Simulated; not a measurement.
WSe2 (P6_3/mmc), relaxed with PBE+D3(BJ) (plane waves, PAW): a = b = 3.2791 Å, c = 12.7820 Å, α = β = 90.00°, γ = 120.00°.

```
Property                         Value
-------------------------------  -----
gap (eV)                          0.87
ΔH_f (eV/atom)                   -0.56
electron conductivity mass (mₑ)   0.45
```

### Question
The same phase is relaxed and computed with LDA in the same code. What are the cell and these values now?

### Answer
a = b = 3.250 Å, c = 12.819 Å, α = β = 90.00°, γ = 120.00°.

- gap (eV): 0.86
- ΔH_f (eV/atom): -0.61
- electron conductivity mass (mₑ): 0.43

Weakly bound layers, chains or molecules computed without a dispersion correction, so cells and soft constants are ill determined: WSe2, P6_3/mmc (W on 2c, Se on 4f) with LDA. All cells were relaxed under the symmetry of their starts (and spin orders); stability against distortions was not tested throughout. Rows with no word on spin ran without spin polarisation. Spin–orbit coupling is left out wherever it is not named.

Potentials: the earlier of the program's two PAW sets. The files were generated under PBE; for other functionals the program regenerates the frozen cores, and for LDA and PBEsol the local potential too.

The program is a plane-wave DFT code.

Formation energies count from the lowest solids of the elements computed at the same level, not from gases.
